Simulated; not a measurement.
Input file for the program:

Input:
```yaml
crystal:
  lattice:
    - [0.0, 2.716991424, 2.716991424]
    - [2.716991424, 0.0, 2.716991424]
    - [2.716991424, 2.716991424, 0.0]
  atoms:
    - { symbol: Ba, position: [0.0, 0.0, 0.0] }
    - { symbol: O, position: [0.5, 0.5, 0.5] }
kpoints:
  mp_grid: { grid: [9, 9, 9] }
  band_path:
    path:
      - [[0.0, 0.0, 0.0], [0.5, 0.0, 0.5], [0.625, 0.25, 0.625]]  # Γ-X-U
      - [[0.375, 0.375, 0.75], [0.0, 0.0, 0.0], [0.5, 0.5, 0.5], [0.5, 0.25, 0.75], [0.5, 0.0, 0.5]]  # K-Γ-L-W-X
      - [VBM, CBM]
    npoints: 18
basis: { xc_grid: 2 }
hamiltonian:
  xc: lda
  pseudopotentials: { kind: paw }
scf:
  n_extra_bands: 8
  convergence: { dr2_threshold: 0.0000000001 }
  occupations: { method: fixed }
checkpoint: { write: static.run }
output:
  forces: true
  stress: true
  eigenvalues: true
  cutoff_correction: 700 eV
  dos:
    e_range: [-15.0, 12.0]
    de: 0.05
    nscf_kmesh: { grid: [13, 13, 13] }
    projected: { site_lists: { cell: [Ba, O] } }
```

Output (shortened):

```
Pseudopotential: Ba, paw, valence charge 10
Pseudopotential: O, paw, valence charge 6
Functional definition: SPW92
Crystal: 2 atoms, lattice volume = 40.114 Å³
Basis set: ecut = 420 eV, 749 PW (Γ), exchange–correlation on 54×54×54 points (8 copies of the dense FFT grid, shifted against one another)
Bands: 16, of which v1, the nominal top of the filled ones, is band 8 counted from 1 (7 counted from 0)
Symmetry: 48 space group operations
Space group: Fm-3m (ITA 225), of the structure as read, at distance tolerance 3.4e-5 Å
k-points: 35 of 729
SCF iter   1: F=—  HF=-6337.621830 eV  |F-HF|=—  |Δ(HF+E_count)|=         —  Δρ=1.44e-2  dr2=9.01e-2  ethr=1.77e-3  ⟨swp⟩=4.5  Hψ=2949  notcnv=0  defer=192
preconditioner: auto → none
SCF iter   2: F=—  HF=-6337.625407 eV  |F-HF|=—  |Δ(HF+E_count)|=   3.58e-3  Δρ=1.74e-2  dr2=1.09e-1  ethr=5.63e-4  ⟨swp⟩=2.3  Hψ=1203  notcnv=0  defer=193
SCF iter   3: F=—  HF=-6337.601808 eV  |F-HF|=—  |Δ(HF+E_count)|=   2.36e-2  Δρ=2.19e-3  dr2=7.47e-4  ethr=5.63e-4  ⟨swp⟩=2.5  Hψ=653  notcnv=0  defer=198
SCF iter   4: F=—  HF=-6337.601592 eV  |F-HF|=—  |Δ(HF+E_count)|=   2.17e-4  Δρ=3.83e-4  dr2=4.60e-5  ethr=4.67e-6  ⟨swp⟩=2.8  Hψ=732  notcnv=0  defer=206
SCF iter   5: F=—  HF=-6337.601581 eV  |F-HF|=—  |Δ(HF+E_count)|=   1.01e-5  Δρ=4.40e-5  dr2=5.34e-7  ethr=2.88e-7  ⟨swp⟩=2.0  Hψ=578  notcnv=0  defer=192
SCF iter   6: F=—  HF=-6337.601583 eV  |F-HF|=—  |Δ(HF+E_count)|=   1.40e-6  Δρ=3.94e-6  dr2=2.16e-9  ethr=3.34e-9  ⟨swp⟩=2.1  Hψ=789  notcnv=0  defer=181
SCF iter   7: F=—  HF=-6337.601583 eV  |F-HF|=—  |Δ(HF+E_count)|=   1.13e-9  Δρ=8.23e-7  dr2=2.73e-10  ethr=1.00e-12  ⟨swp⟩=11.8  Hψ=4990  notcnv=0
SCF iter   8: F=-6337.601583 eV  HF=-6337.601583 eV  |F-HF|=1.82e-12  |Δ(HF+E_count)|=  4.46e-11  Δρ=6.35e-8  dr2=1.39e-12  ethr=1.00e-12  ⟨swp⟩=4.0  Hψ=1452  notcnv=0
SCF 1 converged in 8 iterations: F = -6337.601583 eV  dr2 = 1.39e-12
NSCF: frozen V_eff on 16 k-points
NSCF: frozen V_eff on 16 k-points
NSCF: frozen V_eff on 16 k-points
NSCF: frozen V_eff on 4 k-points
NSCF: frozen V_eff on 6 k-points
NSCF: frozen V_eff on 3 k-points
NSCF: frozen V_eff on 3 k-points
NSCF: frozen V_eff on 3 k-points
NSCF: frozen V_eff on 3 k-points
NSCF: frozen V_eff on 129 k-points
NSCF: frozen V_eff on 84 k-points
SCF converged after 8 iterations
Free energy (F): -6337.601583 eV
Harris-Foulkes:  -6337.601583 eV  (|F-HF|=1.82e-12)
Internal energy: -6337.601583 eV  (E = F + TS)
E sigma→0 (E₀):  -6337.601583 eV
Estimated correction to a cutoff of 700 eV: -0.008945 eV
Fermi energy:    8.977375 eV
--- Per-component energies (eV) ---
  E_band       = -8.008502
  E_kinetic    = 345.209449
  E_local      = -539.228088  (includes V_loc(G=0)·N_el)
  E_nonlocal   = 110.212850
  E_hartree    = 191.384672
  E_xc         = -241.652762
  E_vxc        = -232.007394  (∫ρ·V_xc dr)
  E_paw        = -5204.478312  (= ΣΔE_a)
  E_vpaw       = -74.967142  (= ΣTr[D̂ρ^β])
  E_aug_tail   = 0.002454  (compensation charges beyond the density's cutoff)
  E_ewald      = -999.431282
  E_core_change = 0.379437  (= ΣΔE_core)
  E_smearing   =  0.000000  (= −TS)
  E_closure    = 0.000000  (closes the sum)
  Σ components = -6337.601583   (vs F -6337.601583, Δ=0.00e0)
  [band-id]    e_kinetic+e_local+e_nonlocal+2·e_hartree+e_vxc+e_vpaw+e_augmentation_tail = -8.008528   (vs E_band -8.008502, Δ=-2.55e-5)
--- Forces (eV/Å), atoms counted from 1 ---
  atom   1  Ba     0.00000000     0.00000000     0.00000000
  atom   2  O      0.00000000     0.00000000     0.00000000
  max |Σ_I F_I| component: 0.0 eV/Å
--- Stress (GPa, compression-positive) ---
       -0.004929       0.000000       0.000000
        0.000000      -0.004929       0.000000
        0.000000       0.000000      -0.004929
  P = ⅓ Tr σ = -0.0049 GPa (-0.049 kbar)
--- Band table (eV; the first three rows and the last of 35) ---
  k-point 0: bands = ["-16.7602", "-5.8767", "-1.0841", "-1.0841", "-1.0841", "8.3719", "8.3719", "8.3719", "12.6124", "13.6472", "13.6472", "13.6472", "16.1139", "16.1139", "16.2854", "19.6173"]
  k-point 1: bands = ["-16.7231", "-5.9869", "-1.1131", "-1.1006", "-1.1006", "8.0969", "8.2102", "8.2102", "13.1430", "13.4338", "13.8703", "13.8703", "16.4342", "16.4342", "16.9383", "19.5422"]
  k-point 2: bands = ["-16.6268", "-6.2654", "-1.1827", "-1.1415", "-1.1415", "7.5444", "7.8420", "7.8420", "13.2114", "14.4982", "14.4982", "14.5245", "17.2238", "17.2238", "18.1003", "19.3593"]
  k-point 34: bands = ["-16.3364", "-6.4002", "-2.3795", "-2.2719", "-1.1638", "7.3918", "8.6164", "8.6927", "12.9384", "13.9966", "16.2481", "18.2101", "18.3512", "18.5161", "19.4109", "19.4861"]
```

Cost: around 9 core-seconds (rough) on shared cores.

The cell was relaxed with LDA under the symmetry of its start; phonons on a q-mesh show no instability. Spin–orbit coupling is left out wherever it is not named.

Potentials: the later of the program's two PAW sets.

The program is a plane-wave DFT code.
